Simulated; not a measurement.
Task: NbP in space group I4_1md (No. 109; Nb on 4a, P on 4a) is relaxed with r²SCAN (plane waves, PAW). What lattice parameters of the conventional cell result?

Result: a = 3.340 Å, c = 11.450 Å.

Task: Give the free coordinates with the occupied sites.

Result: In one choice of origin and axes:

| atom | site | symmetry | x | y | z |
|---|---|---|---|---|---|
| Nb | 4a | 2mm. | 0.0000 | 0.0000 | 0.7494 |
| P | 4a | 2mm. | 0.0000 | 0.0000 | 0.1666 |

Task: Is it a metal or does it have a gap at this level?

Result: No gap at this level.

The r²SCAN relaxation kept the symmetry of its start. No spin polarisation was allowed. A small band overlap can be real or an error of a semilocal functional. Scalar-relativistic: spin–orbit coupling is off unless named, which matters more the heavier the elements.

Potentials: the later of the program's two PAW sets.
